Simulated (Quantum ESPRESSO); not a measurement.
MgZn3S3Cl (made-up cell), Si3Ge4 (made-up cell, one site empty) (calculated)

Calculation on a made-up crystal cell, not a measurement: periodic Kohn-Sham density functional theory in plane waves with PseudoDojo standard norm-conserving scalar-relativistic pseudopotentials, each functional with its own files (v0.5 for PBE, v0.4.1 for LDA and PBEsol), no spin polarisation, no spin-orbit coupling, atoms not relaxed, stress positive in tension, energies less a fixed whole-eV offset for each atom's element; levels are Kohn-Sham levels at fractions of this cell's reciprocal vectors, counted from the reference band (half the neutral cell's valence electrons, rounded up) at Gamma; error bars cover cutoff and k-mesh only, not smearing or the files; added strain carries the atoms with the cell, and shear is the tensor component; each bar is the largest change over components, and at least 0.002 eV, 0.002 eV per angstrom or 0.02 GPa; energies are for the whole cell, and the offsets were chosen from early runs and are not element reference energies. Program: Quantum ESPRESSO 7.5.

Settings shared by all entries: functional pbe; fermi dirac smearing 0.1 eV; scf tolerance 1e-07 eV; electrons removed 0.

(1) MgZn3S3Cl (made-up cell)

```
MgZn3S3Cl
1.0
      3.7813    -0.0311     0.0000
     -0.0538     6.6967     0.0907
      0.0001     0.0855     6.2959
Zn Mg Zn S Cl
1 1 2 3 1
Direct
  0.00482 0.00085 0.01565
  0.49619 0.50860 0.00570
  0.50044 0.15915 0.50826
  0.00432 0.66337 0.49274
  -0.00219 -0.00277 0.37979
  0.51679 0.51283 0.37394
  0.52249 0.16681 0.87239
  0.00588 0.66933 0.87803
```

```
lattice type             : wurtzite
cutoff                   : 1143 eV
k mesh                   : 7 x 6 x 6, shifted by half a step
free energy less offsets : 2.026 eV
smearing term minus ts   : -0.09018 eV
scf iterations           : 11
pressure                 : 7.379 GPa
stress xx                : -7.733 GPa
stress yy                : -5.139 GPa
stress zz                : -9.264 GPa
stress yz                : -0.6436 GPa
stress xz                : -0.7379 GPa
stress xy                : -0.2191 GPa
fermi level              : 1.484 eV
reference band           : 48
error bar energy         : 0.002585 eV
error bar stress         : 0.0606 GPa
error bar force          : 0.007781 eV/Å
error bar next band up   : 0.002 eV
error bar fermi level    : 0.005159 eV
error bars from          : tighter rerun of this cell
```

Atoms:
```csv
atoms element,atom site,atom energy offset (eV)
Zn,1,-5687
Mg,2,-1617
Zn,3,-5687
Zn,4,-5687
S,5,-302
S,6,-302
S,7,-302
Cl,8,-449
```

Forces:
```csv
site,x (eV/Å),y (eV/Å),z (eV/Å)
1,0.2391,0.9959,0.07324
2,0.1376,-1.306,0.09281
3,0.02944,0.3335,-0.2658
4,0.5248,0.1885,-0.5659
5,0.07386,0.272,0.3157
6,-0.5818,-0.879,0.5281
7,-0.3251,0.0758,0.3014
8,-0.09777,0.3197,-0.4795
```

Levels:
```csv
level k point,next band up (eV)
Gamma,1.305
"(1/2,1/2,1/2)",1.477
"(0.15,0,0)",1.924
"(0,0.15,0)",1.564
"(0,0,0.15)",1.319
```

(2) Si3Ge4 (made-up cell, one site empty)

```
Si3Ge4
1.0
      5.6447     0.0000     0.0000
      0.0000     5.6447     0.0000
      0.0000     0.0000     5.6447
Ge Si Ge Si Ge
2 2 1 1 1
Direct
  -0.00032 0.00415 0.00438
  -0.00517 0.50571 0.50772
  0.49298 0.50803 -0.00604
  0.25133 0.24563 0.24545
  0.25592 0.74318 0.74218
  0.75726 0.24671 0.75540
  0.74447 0.74353 0.21351
```

```
lattice type             : zincblende/diamond
empty site               : 3
cutoff                   : 1061 eV
k mesh                   : 6 x 6 x 6, shifted by half a step
free energy less offsets : 0.4918 eV
smearing term minus ts   : -0.07968 eV
scf iterations           : 10
pressure                 : -1.359 GPa
stress xx                : 1.548 GPa
stress yy                : 1.564 GPa
stress zz                : 0.966 GPa
stress yz                : 0.009075 GPa
stress xz                : -2.32 GPa
stress xy                : -2.17 GPa
fermi level              : -0.3339 eV
reference band           : 34
error bar energy         : 0.004761 eV
error bar stress         : 0.02 GPa
error bar force          : 0.002803 eV/Å
error bar next band up   : 0.002 eV
error bar fermi level    : 0.008185 eV
error bars from          : tighter rerun of this cell
```

Atoms:
```csv
atoms element,atom site,atom energy offset (eV)
Ge,1,-2430
Ge,2,-2430
Si,4,-115
Si,5,-115
Ge,6,-2430
Si,7,-115
Ge,8,-2430
```

Forces:
```csv
site,x (eV/Å),y (eV/Å),z (eV/Å)
1,0.6152,0.2172,-0.6656
2,-0.288,-0.7936,-1.046
4,-0.1602,-1.81,-0.3344
5,0.3559,0.6098,0.4666
6,0.189,1.186,-0.007796
7,-0.8611,0.582,0.03102
8,0.1491,0.008594,1.556
```

Levels:
```csv
level k point,next band up (eV)
Gamma,0.4406
"(1/2,1/2,1/2)",0.1227
"(0.15,0,0)",0.4698
"(0,0.15,0)",0.377
"(0,0,0.15)",0.357
```

(3) Si3Ge4 (made-up cell, one site empty)

```
Si3Ge4
1.0
      5.6447     0.0000     0.0000
      0.0000     5.6447     0.0000
      0.0000     0.0000     5.6447
Ge Si Ge Si Ge
2 2 1 1 1
Direct
  -0.00032 0.00415 0.00438
  -0.00517 0.50571 0.50772
  0.49298 0.50803 -0.00604
  0.25133 0.24563 0.24545
  0.25592 0.74318 0.74218
  0.75726 0.24671 0.75540
  0.74447 0.74353 0.21766
```

```
lattice type             : zincblende/diamond
empty site               : 3
cutoff                   : 1061 eV
k mesh                   : 6 x 6 x 6, shifted by half a step
free energy less offsets : 0.4574 eV
smearing term minus ts   : -0.07945 eV
scf iterations           : 10
pressure                 : -1.464 GPa
stress xx                : 1.663 GPa
stress yy                : 1.663 GPa
stress zz                : 1.065 GPa
stress yz                : 0.06655 GPa
stress xz                : -2.356 GPa
stress xy                : -1.997 GPa
fermi level              : -0.3598 eV
reference band           : 34
error bar energy         : 0.004761 eV
error bar stress         : 0.02 GPa
error bar force          : 0.002803 eV/Å
error bar next band up   : 0.002 eV
error bar fermi level    : 0.008185 eV
error bars from          : tighter rerun of a related cell
```

Atoms:
```csv
atoms element,atom site,atom energy offset (eV)
Ge,1,-2430
Ge,2,-2430
Si,4,-115
Si,5,-115
Ge,6,-2430
Si,7,-115
Ge,8,-2430
```

Forces:
```csv
site,x (eV/Å),y (eV/Å),z (eV/Å)
1,0.5598,0.1515,-0.6107
2,-0.25,-0.8295,-0.9954
4,-0.08178,-1.747,-0.2643
5,0.3474,0.6206,0.4438
6,0.1905,1.177,0.003978
7,-0.8529,0.5795,0.04156
8,0.08698,0.04775,1.381
```

Levels:
```csv
level k point,next band up (eV)
Gamma,0.4243
"(1/2,1/2,1/2)",0.1023
"(0.15,0,0)",0.4533
"(0,0.15,0)",0.3573
"(0,0,0.15)",0.3425
```

(4) Si3Ge4 (made-up cell, one site empty)

```
Si3Ge4
1.0
      5.6447     0.0000     0.0000
      0.0000     5.6447     0.0000
      0.0000     0.0000     5.6447
Ge Si Ge Si Ge
2 2 1 1 1
Direct
  -0.00032 0.00415 0.00438
  -0.00517 0.50571 0.50772
  0.49298 0.50803 -0.00604
  0.25133 0.24563 0.24545
  0.25592 0.74318 0.74218
  0.75726 0.24671 0.75540
  0.74447 0.74353 0.22224
```

```
lattice type             : zincblende/diamond
empty site               : 3
cutoff                   : 1061 eV
k mesh                   : 6 x 6 x 6, shifted by half a step
free energy less offsets : 0.4241 eV
smearing term minus ts   : -0.07921 eV
scf iterations           : 10
pressure                 : -1.571 GPa
stress xx                : 1.777 GPa
stress yy                : 1.76 GPa
stress zz                : 1.177 GPa
stress yz                : 0.1342 GPa
stress xz                : -2.402 GPa
stress xy                : -1.809 GPa
fermi level              : -0.3881 eV
reference band           : 34
error bar energy         : 0.004761 eV
error bar stress         : 0.02 GPa
error bar force          : 0.002803 eV/Å
error bar next band up   : 0.002 eV
error bar fermi level    : 0.008185 eV
error bars from          : tighter rerun of a related cell
```

Atoms:
```csv
atoms element,atom site,atom energy offset (eV)
Ge,1,-2430
Ge,2,-2430
Si,4,-115
Si,5,-115
Ge,6,-2430
Si,7,-115
Ge,8,-2430
```

Forces:
```csv
site,x (eV/Å),y (eV/Å),z (eV/Å)
1,0.5009,0.08154,-0.5499
2,-0.2046,-0.8721,-0.9377
4,0.00138,-1.681,-0.1873
5,0.3379,0.6326,0.4186
6,0.1922,1.167,0.01702
7,-0.8433,0.5768,0.0532
8,0.0155,0.09508,1.186
```

Levels:
```csv
level k point,next band up (eV)
Gamma,0.4053
"(1/2,1/2,1/2)",0.08028
"(0.15,0,0)",0.4338
"(0,0.15,0)",0.335
"(0,0,0.15)",0.326
```

(5) Si3Ge4 (made-up cell, one site empty)

```
Si3Ge4
1.0
      5.6447     0.0000     0.0000
      0.0000     5.6447     0.0000
      0.0000     0.0000     5.6447
Ge Si Ge Si Ge
2 2 1 1 1
Direct
  -0.00032 0.00415 0.00438
  -0.00517 0.50571 0.50772
  0.49298 0.50803 -0.00604
  0.25133 0.24563 0.24545
  0.25592 0.74318 0.74218
  0.75726 0.24671 0.75540
  0.74447 0.74353 0.23264
```

```
lattice type             : zincblende/diamond
empty site               : 3
cutoff                   : 1061 eV
k mesh                   : 6 x 6 x 6, shifted by half a step
free energy less offsets : 0.3677 eV
smearing term minus ts   : -0.07871 eV
scf iterations           : 10
pressure                 : -1.781 GPa
stress xx                : 1.978 GPa
stress yy                : 1.93 GPa
stress zz                : 1.436 GPa
stress yz                : 0.3027 GPa
stress xz                : -2.529 GPa
stress xy                : -1.396 GPa
fermi level              : -0.4502 eV
reference band           : 34
error bar energy         : 0.004761 eV
error bar stress         : 0.02 GPa
error bar force          : 0.002803 eV/Å
error bar next band up   : 0.002 eV
error bar fermi level    : 0.008185 eV
error bars from          : tighter rerun of a related cell
```

Atoms:
```csv
atoms element,atom site,atom energy offset (eV)
Ge,1,-2430
Ge,2,-2430
Si,4,-115
Si,5,-115
Ge,6,-2430
Si,7,-115
Ge,8,-2430
```

Forces:
```csv
site,x (eV/Å),y (eV/Å),z (eV/Å)
1,0.3769,-0.0661,-0.4119
2,-0.08897,-0.9809,-0.7995
4,0.1748,-1.544,-0.01548
5,0.3153,0.6602,0.3632
6,0.1964,1.144,0.04638
7,-0.8205,0.5709,0.07992
8,-0.1539,0.2158,0.7374
```

Levels:
```csv
level k point,next band up (eV)
Gamma,0.3618
"(1/2,1/2,1/2)",0.03254
"(0.15,0,0)",0.3855
"(0,0.15,0)",0.2838
"(0,0,0.15)",0.2885
```

(6) Si3Ge4 (made-up cell, one site empty)

```
Si3Ge4
1.0
      5.6447     0.0000     0.0000
      0.0000     5.6447     0.0000
      0.0000     0.0000     5.6447
Ge Si Ge Si Ge
2 2 1 1 1
Direct
  -0.00032 0.00415 0.00438
  -0.00517 0.50571 0.50772
  0.49298 0.50803 -0.00604
  0.25133 0.24563 0.24545
  0.25592 0.74318 0.74218
  0.75726 0.24671 0.75540
  0.74447 0.74353 0.24398
```

```
lattice type             : zincblende/diamond
empty site               : 3
cutoff                   : 1061 eV
k mesh                   : 6 x 6 x 6, shifted by half a step
free energy less offsets : 0.3363 eV
smearing term minus ts   : -0.07822 eV
scf iterations           : 10
pressure                 : -1.959 GPa
stress xx                : 2.112 GPa
stress yy                : 2.039 GPa
stress zz                : 1.726 GPa
stress yz                : 0.5099 GPa
stress xz                : -2.702 GPa
stress xy                : -0.9632 GPa
fermi level              : -0.512 eV
reference band           : 34
error bar energy         : 0.004761 eV
error bar stress         : 0.02 GPa
error bar force          : 0.002803 eV/Å
error bar next band up   : 0.002 eV
error bar fermi level    : 0.008185 eV
error bars from          : tighter rerun of a related cell
```

Atoms:
```csv
atoms element,atom site,atom energy offset (eV)
Ge,1,-2430
Ge,2,-2430
Si,4,-115
Si,5,-115
Ge,6,-2430
Si,7,-115
Ge,8,-2430
```

Forces:
```csv
site,x (eV/Å),y (eV/Å),z (eV/Å)
1,0.2567,-0.2097,-0.264
2,0.05893,-1.12,-0.638
4,0.3409,-1.412,0.1648
5,0.2898,0.6905,0.3049
6,0.2024,1.116,0.07818
7,-0.7942,0.5644,0.1091
8,-0.3546,0.3709,0.2451
```

Levels:
```csv
level k point,next band up (eV)
Gamma,0.318
"(1/2,1/2,1/2)",-0.01475
"(0.15,0,0)",0.3286
"(0,0.15,0)",0.2305
"(0,0,0.15)",0.2499
```

(7) Si3Ge4 (made-up cell, one site empty)

```
Si3Ge4
1.0
      5.6447     0.0000     0.0000
      0.0000     5.6447     0.0000
      0.0000     0.0000     5.6447
Ge Si Ge Si Ge
2 2 1 1 1
Direct
  -0.00032 0.00415 0.00438
  -0.00517 0.50571 0.50772
  0.49298 0.50803 -0.00604
  0.25133 0.24563 0.24545
  0.25592 0.74318 0.74218
  0.75726 0.24671 0.75540
  0.74447 0.74353 0.24912
```

```
lattice type : zincblende/diamond
empty site   : 3
cutoff       : 1061 eV
k mesh       : 6 x 6 x 6, shifted by half a step
```

Atoms:
```csv
atoms element,atom site,atom energy offset (eV)
Ge,1,-2430
Ge,2,-2430
Si,4,-115
Si,5,-115
Ge,6,-2430
Si,7,-115
Ge,8,-2430
```

(8) Si3Ge4 (made-up cell, one site empty)

```
Si3Ge4
1.0
      5.6447     0.0000     0.0000
      0.0000     5.6447     0.0000
      0.0000     0.0000     5.6447
Ge Si Ge Si Ge
2 2 1 1 1
Direct
  -0.00032 0.00415 0.00438
  -0.00517 0.50571 0.50772
  0.49298 0.50803 -0.00604
  0.25133 0.24563 0.24545
  0.25592 0.74318 0.74218
  0.75726 0.24671 0.75540
  0.74447 0.74353 0.27334
```

```
lattice type : zincblende/diamond
empty site   : 3
cutoff       : 1061 eV
k mesh       : 6 x 6 x 6, shifted by half a step
```

Atoms:
```csv
atoms element,atom site,atom energy offset (eV)
Ge,1,-2430
Ge,2,-2430
Si,4,-115
Si,5,-115
Ge,6,-2430
Si,7,-115
Ge,8,-2430
```

Questions
1. Give the missing stress xy for Si3Ge4 (made-up cell, one site empty) (entry 7).
2. Estimate the pressure of Si3Ge4 (made-up cell, one site empty) (entry 7).
3. Give the missing stress yy for Si3Ge4 (made-up cell, one site empty) (entry 8).
4. Give the table of levels values for Si3Ge4 (made-up cell, one site empty) (entry 8).

Answers
1. -0.7719 GPa
2. -2.021 GPa
3. 1.965 GPa
4. 
Levels:
```csv
level k point,next band up (eV)
Gamma,0.2685
"(1/2,1/2,1/2)",-0.08826
"(0.15,0,0)",0.2051
"(0,0.15,0)",0.1363
"(0,0,0.15)",0.1655
```

Further results for Si3Ge4 (made-up cell, one site empty) (entry 7):

```
free energy less offsets : 0.3324 eV
smearing term minus ts   : -0.07801 eV
scf iterations           : 10
stress xx                : 2.143 GPa
stress yy                : 2.062 GPa
stress zz                : 1.857 GPa
stress yz                : 0.6115 GPa
stress xz                : -2.791 GPa
fermi level              : -0.5367 eV
reference band           : 34
error bar energy         : 0.004761 eV
error bar stress         : 0.02 GPa
error bar force          : 0.002803 eV/Å
error bar next band up   : 0.002 eV
error bar fermi level    : 0.008185 eV
error bars from          : tighter rerun of a related cell
```

Forces:
```csv
site,x (eV/Å),y (eV/Å),z (eV/Å)
1,0.2075,-0.2689,-0.1984
2,0.134,-1.19,-0.5615
4,0.4084,-1.358,0.2433
5,0.2781,0.7042,0.2792
6,0.2053,1.103,0.09265
7,-0.7819,0.5614,0.1222
8,-0.4514,0.4494,0.02251
```

Levels:
```csv
level k point,next band up (eV)
Gamma,0.3009
"(1/2,1/2,1/2)",-0.03373
"(0.15,0,0)",0.303
"(0,0.15,0)",0.2084
"(0,0,0.15)",0.2335
```

Further results for Si3Ge4 (made-up cell, one site empty) (entry 8):

```
free energy less offsets : 0.4001 eV
smearing term minus ts   : -0.07718 eV
scf iterations           : 10
pressure                 : -2.162 GPa
stress xx                : 2.053 GPa
stress zz                : 2.469 GPa
stress yz                : 1.148 GPa
stress xz                : -3.295 GPa
stress xy                : 0.1052 GPa
fermi level              : -0.6117 eV
reference band           : 34
error bar energy         : 0.004761 eV
error bar stress         : 0.02 GPa
error bar force          : 0.002803 eV/Å
error bar next band up   : 0.002 eV
error bar fermi level    : 0.008185 eV
error bars from          : tighter rerun of a related cell
```

Forces:
```csv
site,x (eV/Å),y (eV/Å),z (eV/Å)
1,0.01727,-0.4995,0.0899
2,0.5612,-1.59,-0.1772
4,0.6655,-1.153,0.5801
5,0.2231,0.7671,0.1654
6,0.2224,1.039,0.1598
7,-0.7235,0.5445,0.1842
8,-0.9661,0.8926,-1.002
```
